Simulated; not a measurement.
BaHCl:
```cif
data_H2Ba2Cl2
_chemical_formula_sum 'Ba2 H2 Cl2'
_space_group_name_H-M_alt 'P4/nmm :1'
_space_group_IT_number 129
_space_group_name_Hall 'P 4ab 2ab -1ab'
_cell_length_a 4.40039
_cell_length_b 4.40039
_cell_length_c 7.23578
_cell_angle_alpha 90.000
_cell_angle_beta 90.000
_cell_angle_gamma 90.000
loop_
_space_group_symop_operation_xyz
  'x, y, z'
  '-y+1/2, x+1/2, z'
  '-x, -y, z'
  'y+1/2, -x+1/2, z'
  'x+1/2, -y+1/2, -z'
  '-y, -x, -z'
  '-x+1/2, y+1/2, -z'
  'y, x, -z'
  '-x+1/2, -y+1/2, -z'
  'y, -x, -z'
  'x+1/2, y+1/2, -z'
  '-y, x, -z'
  '-x, y, z'
  'y+1/2, x+1/2, z'
  'x, -y, z'
  '-y+1/2, -x+1/2, z'
loop_
_atom_site_label
_atom_site_type_symbol
_atom_site_symmetry_multiplicity
_atom_site_Wyckoff_symbol
_atom_site_fract_x
_atom_site_fract_y
_atom_site_fract_z
_atom_site_occupancy
Ba1 Ba 2 c 0.50000 0.00000 0.20750 1
H1 H 2 a 0.00000 0.00000 0.00000 1
Cl1 Cl 2 c 0.00000 0.50000 0.34608 1
```

Relaxed at zero pressure with the unnamed program at the r²SCAN level (PAW).

### Question
The volume is raised by 9 % and shape and atoms relax at that volume. What pressure results, and how do the axes share the change?

### Answer
-2.6 GPa; a 2.5 %, b 2.5 %, c 3.8 %; the energy rises by 18 meV/atom.

### Question
The gap sampled on the k-mesh is 3.79 eV before. And after?

### Answer
4.04 eV.

### Question
Give the new structure.

### Answer

Space group P4/nmm, origin choice 1 (No. 129); a = 4.5098 Å, b = 4.5098 Å, c = 7.5088 Å, α = 90.00°, β = 90.00°, γ = 90.00°

```csv
atom,site,symmetry,x,y,z
Ba,2c,4mm,0.5000,0.0000,0.2071
H,2a,-4m2,0.0000,0.0000,0.0000
Cl,2c,4mm,0.0000,0.5000,0.3473
```

The phase is kept; no other phase was compared at this pressure.

The first step of the workflow began from a Materials Project structure, measured or hypothetical; the Crystallography Open Database files this formula in space group No. 129, but the cells were not matched. Its standing as an ambient phase is unchecked. The r²SCAN relaxation kept the symmetry of its start; its stability against distortions is not shown here. Scalar-relativistic: spin–orbit coupling is off unless named, which matters more the heavier the elements.

Potentials: the later of the program's two PAW sets.
